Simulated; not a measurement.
FeSi:
Space group P2₁3 (No. 198); a = b = c = 4.369 Å, α = β = γ = 90.00°

```json
[
 {"atom": "Fe", "site": "4a", "symmetry": ".3.", "x": "0.1368", "y": "0.1368", "z": "0.1368"},
 {"atom": "Si", "site": "4a", "symmetry": ".3.", "x": "0.8408", "y": "0.8408", "z": "0.8408"}
]
```

Relaxed with LDA.

Problem. Decompose the optical modes at the zone centre into irreducible representations, and say which are infrared and Raman allowed.

Solution. Point group 23: Γ_opt = 2A + 2E + 5T. Infrared: T. Raman: A, E, T.

Problem. Assign frequencies (DFPT, LDA in a plane-wave PAW code; without the LO–TO term).

Solution. E 216, T 236, A 251, T 313, T 356, E 359, T 382, A 418, T 486 cm⁻¹.

Space group P2_13. The cell was relaxed with LDA under the symmetry of its start. The run is not spin-polarised.

Potentials: the later of the program's two PAW sets.
